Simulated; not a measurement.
SiGe: one structure

The cell below is in an arbitrary setting: basis, origin, orientation and order of atoms are not standard.

```
CELL_PARAMETERS angstrom
      1.77856    -3.83907    -3.58810
      4.89155     2.63234     3.89045
     -3.23701    -6.17804    -3.57167
ATOMIC_POSITIONS crystal
  Ge 0.10639 0.37085 0.57101
  Ge 0.86806 0.87085 0.80933
  Si 0.85699 0.87085 0.32041
  Si 0.11746 0.37085 0.05994
```

Task: Find the space group, the conventional cell and the occupied Wyckoff positions.

Result: Orthorhombic, point group mmm, Pearson symbol oP4; the primitive cell holds 4 atoms. Sites, in one of the equivalent choices of origin:

Space group Pmma (No. 51); a = 3.9198 Å, b = 3.9257 Å, c = 5.5342 Å, α = 90.00°, β = 90.00°, γ = 90.00°

```json
[
 {"atom": "Si", "site": "2e", "symmetry": "mm2", "x": "0.2500", "y": "0.0000", "z": "0.1198"},
 {"atom": "Ge", "site": "2f", "symmetry": "mm2", "x": "0.2500", "y": "0.5000", "z": "0.3692"}
]
```

Relaxed structure: PBEsol, not spin-polarised, no dispersion term. The cell is a decorated prototype, which may or may not be a known phase. Worked out with spglib and pymatgen to 0.01 Å.
